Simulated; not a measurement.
TiPbO₃:
```
CELL_PARAMETERS angstrom
      3.84271     0.00000     0.00000
      0.00000     3.84271     0.00000
      0.00000     0.00000     4.48549
ATOMIC_POSITIONS crystal
  Ti 0.50000 0.50000 0.59188
  Pb 0.00000 0.00000 0.14038
  O  0.00000 0.50000 0.48894
  O  0.50000 0.00000 0.48894
  O  0.50000 0.50000 0.98006
```

Relaxed with r²SCAN. Independent-particle spectrum: no excitons, no local fields, no scissors shift; 0.1 eV broadening; ε₁ of the summed bands alone.

Q: Tabulate the dielectric function from the unnamed program at the r²SCAN level (PAW).

A: 

```tsv
E (eV)	ε₁ xx	ε₂ xx	ε₁ zz	ε₂ zz
0.0	5.91	0.00	6.01	0.00
0.4	5.94	0.00	6.03	0.00
0.8	6.01	0.00	6.09	0.00
1.2	6.13	0.00	6.20	0.00
1.6	6.32	0.00	6.36	0.00
2.0	6.59	0.00	6.59	0.00
2.4	7.00	0.00	6.92	0.00
2.8	7.66	0.00	7.41	0.00
3.2	8.99	0.16	8.21	0.04
3.6	11.80	2.53	9.64	0.40
4.0	8.89	5.97	10.64	2.49
4.4	7.79	6.85	10.60	4.53
4.8	6.52	5.82	10.28	8.61
5.2	7.58	6.46	7.66	9.05
5.6	4.23	7.94	6.41	7.19
6.0	4.49	6.91	7.16	7.63
6.4	3.70	7.22	4.64	12.11
6.8	3.82	7.67	0.72	9.96
7.2	1.95	8.95	1.37	10.92
7.6	-0.02	8.88	-1.73	10.69
8.0	-1.79	7.42	-3.28	6.05
8.4	-2.81	5.84	-2.11	5.97
8.8	-2.22	3.87	-2.76	5.30
9.2	-1.98	3.66	-3.38	3.85
9.6	-1.88	3.21	-2.59	2.77
10.0	-2.05	2.44	-2.31	2.10
10.4	-1.85	1.54	-1.65	1.75
10.8	-1.29	1.61	-1.39	1.38
11.2	-1.04	0.84	-1.07	1.46
11.6	-0.60	0.55	-1.01	0.77
12.0	-0.06	0.45	-0.46	0.48
```

Q: From ε at 4.6 eV (xx: 6.46 + 6.04i), find n, k, the normal reflectivity and the absorption coefficient.

A: n = 2.77, k = 1.092, R = 28 %, α = 2kE/ħc = 510000 cm⁻¹.

With all bands, ε∞ without local fields is 6.13 (xx = yy), 6.23 (zz). DFPT, with local fields, gives 6.04 (xx = yy), 5.72 (zz).

Space group P4mm. Its axis ratio c/a = 1.17 departs by over 6 % from that of the usual cell of this phase: another minimum, or an error of the functional. The r²SCAN relaxation kept the symmetry of its start; phonons on a q-mesh show no instability. The run is not spin-polarised. Spin–orbit coupling is left out wherever it is not named.

Potentials: the earlier of the program's two PAW sets.
